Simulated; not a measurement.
GeSe:
Space group Pnma (No. 62); a = 10.6303 Å, b = 3.8329 Å, c = 4.2000 Å, α = β = γ = 90.00°

```json
[
 {"atom": "Ge", "site": "4c", "symmetry": ".m.", "x": "0.1195", "y": "0.2500", "z": "0.1054"},
 {"atom": "Se", "site": "4c", "symmetry": ".m.", "x": "0.3564", "y": "0.2500", "z": "0.0081"}
]
```

Relaxed at zero pressure with plane-wave PAW LDA.

**Question.** The volume is raised by 6 % and shape and atoms relax at that volume. What pressure results, and how do the axes share the change?

**Answer.** -1.9 GPa; a 2.4 %, b 0.6 %, c 2.9 %; the energy rises by 8 meV/atom.

**Question.** Give the new structure.

**Answer.** 
Space group Pnma (No. 62); a = 10.8887 Å, b = 3.8550 Å, c = 4.3215 Å, α = β = γ = 90.00°

```csv
atom,site,symmetry,x,y,z
Ge,4c,.m.,0.1244,0.2500,0.1148
Se,4c,.m.,0.3553,0.2500,0.0081
```

The phase is kept; no other phase was compared at this pressure.

The cell was relaxed with LDA under the symmetry of its start. A crystal of weakly bound layers computed without a dispersion correction: the cell and the soft elastic constants depend strongly on that.

Potentials: the later of the program's two PAW sets.
